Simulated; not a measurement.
LiCl (rock salt, Fm-3m) under volume change, the unnamed program at the LDA level (PAW), scaled uniformly.

```
V (Å³/atom)  E − E(relaxed) (meV/atom)  P (GPa)  gap on the k-mesh (eV)
-----------  -------------------------  -------  ----------------------
13.915                             ___      ___                     ___
14.374                             7.9     2.90                    6.54
14.833                             1.9     1.34                    6.51
15.291                             0.0     0.01                    6.48
15.750                             ___      ___                     ___
16.209                             6.3    -2.09                    6.22
16.667                            13.5    -2.91                    6.05
```

**Question.** What belongs in the gaps?

**Answer.** 
- 15.750, E − E(relaxed) (meV/atom): 1.6
- 15.750, P (GPa): -1.13
- 15.750, gap on the k-mesh (eV): 6.40
- 13.915, E − E(relaxed) (meV/atom): 18.8
- 13.915, P (GPa): 4.74
- 13.915, gap on the k-mesh (eV): 6.56

**Question.** What does a third-order Birch–Murnaghan fit give for V₀, B₀ and B′?

**Answer.** V₀ = 15.29 Å³/atom, B₀ = 40.8 GPa, B′ = 4.4.

Symmetry was held in the LDA relaxation; phonons on a q-mesh show no instability.

Potentials: the later of the program's two PAW sets.
